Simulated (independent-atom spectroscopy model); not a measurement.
Model calculation of the angle-resolved photoelectron peak ratio of a uniform film on a substrate, with effective attenuation lengths from TPP-2M inelastic mean free paths (nominal band gaps) corrected for elastic scattering by the single-scattering albedo, Dirac-Hartree-Slater cross sections, magic-angle geometry in the dipole approximation. Angles are from the surface normal. Film CaF₂ (3.17 g/cm³) on MgO (3.58 g/cm³), photon energy 9251.7 eV, peaks Ca 1s (film) and Mg 1s (substrate).

Attenuation lengths: 10.7 nm for the film peak in the film, 15.4 nm for the substrate peak in the film and 12.8 nm in the substrate.

Question: The model is R = R∞·[1 − exp(−d/(L_f cos θ))]/exp(−d/(L_s cos θ)), with L_f and L_s the lengths of the film and substrate peaks in the film, and R∞ = 2.719 the ratio of the two bulk signals. How thick is the film?

```csv
emission angle (°),film/substrate ratio
0,1.79
10,1.82
20,1.93
30,2.12
40,2.44
45,2.69
50,3.03
55,3.49
```

Answer: d = 6.2 nm. At normal emission 1 − exp(−d/L_f) = 0.441 and exp(−d/L_s) = 0.669, which gives R ≈ 1.79.
